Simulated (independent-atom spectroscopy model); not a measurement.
**Microprobe k-ratios of LiPS₃**

Material: LiPS₃, density 2.155 g/cm³ (from a cell in the Crystallography Open Database). k-ratios are calculated against notional pure-element standards by Monte Carlo with 8000 tracks; absorption is included, secondary fluorescence is not, and H to Be give no line.

Beam 20 keV at normal incidence, take-off angle 40°.

```tsv
line	mass share (%)	k-ratio	k / mass fraction	escaping fraction	mean depth (nm)
P Kα	23.1	0.222	0.96	0.86	1400
S Kα	71.7	0.604	0.84	0.75	1400
```

Run: 1.0 s of CPU time on 1 thread of Intel(R) Xeon(R) Processor @ 2.60GHz (shared host), peak memory 0.87 GiB. The time includes the standards where they had not yet been cached.
